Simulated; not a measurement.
An input:

Input:
```yaml
crystal:
  lattice:
    - [3.450413818, -2.4356431214, 0.0]
    - [3.450413818, 2.4356431214, 0.0]
    - [0.0, 0.0, 6.9030268839]
  atoms:
    - { symbol: Ba, position: [0.7498814592, 0.2501185408, 0.25] }
    - { symbol: Ba, position: [0.2501185408, 0.7498814592, 0.75] }
kpoints:
  mp_grid: { grid: [10, 10, 6] }
basis: { xc_grid: 2 }
hamiltonian:
  xc: pbesol
  pseudopotentials: { paw: { folder: ./paw }, kind: paw }
scf:
  occupations: { method: gaussian, width: 0.1 }
relax:
  f_tol: 0.002
  max_steps: 60
  cell: { stress_tol: 0.004 }
output: { eigenvalues: true }
```

**Question.** How many symmetry operations and irreducible k-points will the run report?

**Answer.** 8 operations, 124 of 600 k-points.

**Question.** With a cutoff of 420 eV, how many plane waves at Γ?

**Answer.** 2273.

It took roughly 110 core-seconds on shared server cores.

Space group I4/mmm (nearly bcc (W type)). The cell lies within 0.08 Å of space group Im-3m (bcc (W type)), so the lower symmetry may be a remainder of the relaxation. Symmetry was held in the PBEsol relaxation. Point labels and valley counts follow the cell and symmetry of the run, lower than the named group. Scalar-relativistic: spin–orbit coupling is off unless named, which matters more the heavier the elements.

Potentials: the earlier of the program's two PAW sets. The files were generated under PBE; for other functionals the program regenerates the frozen cores, and for LDA and PBEsol the local potential too.

The program is a plane-wave DFT code.
